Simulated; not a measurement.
**Cs3LiCl4: zone-centre modes**

All numbers below come from DFT PBEsol, scalar-relativistic, plane waves, PAW. Settings: plane waves to 420 eV, k-mesh 4×4×6 (Γ-centred), Gaussian smearing 0.05 eV. No spin polarisation.

Zero of the scan (relaxed at this level; it needn't be the usual structure):

```
CELL_PARAMETERS angstrom
7.86490 0.00000 0.00000
0.00000 7.86490 0.00000
0.00000 0.00000 3.89526
ATOMIC_POSITIONS crystal
Cs 0.50000 0.00000 0.00000
Cs 0.00000 0.50000 0.00000
Cs 0.50000 0.50000 0.00000
Li 0.00000 0.00000 0.00000
Cl 0.23072 0.23072 0.50000
Cl 0.76928 0.23072 0.50000
Cl 0.23072 0.76928 0.50000
Cl 0.76928 0.76928 0.50000
```

Harmonic modes by finite displacements of 0.02 Å, without the LO–TO term.

**Question.** At this geometry, is the structure stable against these modes?

**Answer.** No: 4 modes are unstable, the strongest at 203i cm⁻¹.

**Question.** List the wavenumbers in cm⁻¹.

**Answer.** 203i, 125i, 125i, 59i, 0, 0, 0, 32, 49, 49, 54, 60, 76, 76, 77, 77, 99, 129, 131, 131, 132, 161, 161, 179.

Cost: 1 run of about 2.3 core-minutes, on Arm Neoverse V2 (shared hosts).